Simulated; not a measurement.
Zr in space group P6/mmm (No. 191; Zr on 1a, Zr on 2d) at seven volumes, PBE (plane waves, PAW), shape and atoms relaxed at each. One row is withheld.

```csv
V (Å³/atom),P (GPa)
21.035,10.59
21.728,6.57
22.422,3.07
23.115,0.00
23.809,?
24.502,-5.01
25.195,-7.06
```

Task: Fit the shown pressures and predict the withheld one.

Result: P = (3/2)B₀(x^(7/2) − x^(5/2))[1 + (3/4)(B′ − 4)(x − 1)] with x = (V₀/V)^(2/3). Least squares on the six rows gives V₀ = 23.116 Å³/atom, B₀ = 95.3 GPa, B′ = 3.49. At V = 23.809, x = 0.9805 and P = -2.67 GPa. The run itself gave -2.68 GPa.

This is a known high-pressure phase of the composition, computed here at zero pressure and temperature. The cell was relaxed with PBE under the symmetry of its start; whether a distortion lowers the energy is not shown. The run is not spin-polarised.

Potentials: the earlier of the program's two PAW sets.
